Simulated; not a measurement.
Q: Each is relaxed and computed with r²SCAN (plane waves, PAW). Which is the only metal?
A. TiC, P6_3/mmc (Ti on 2c, C on 2d)
B. TiBr2, nearly CdI2 type
C. Y2CI2, P-3m1 (Y on 2d, C on 1a, I on 2d)
D. TiO2, rutile

A: A, TiC, P6_3/mmc (Ti on 2c, C on 2d). TiC: metal; TiBr2: gap 0.84 eV (indirect); Y2CI2: gap 0.85 eV (indirect); TiO2: gap 2.22 eV (direct). Spin orders computed, not proven ground states: TiBr2, nearly CdI2 type antiferromagnetic. Typed or built starts, not in the databases checked: TiC, P6_3/mmc (Ti on 2c, C on 2d). Not the usual ambient phase: TiC, P6_3/mmc (Ti on 2c, C on 2d). Standing as an ambient phase not checked: TiBr2, nearly CdI2 type; Y2CI2, P-3m1 (Y on 2d, C on 1a, I on 2d). Weakly bound layers, chains or molecules computed without a dispersion correction, so cells and soft constants are ill determined: TiBr2, nearly CdI2 type; Y2CI2, P-3m1 (Y on 2d, C on 1a, I on 2d). All cells were relaxed under the symmetry of their starts (and spin orders); stability against distortions was not tested throughout. Rows with no word on spin ran without spin polarisation. Spin–orbit coupling is left out wherever it is not named.

Potentials: the later of the program's two PAW sets.
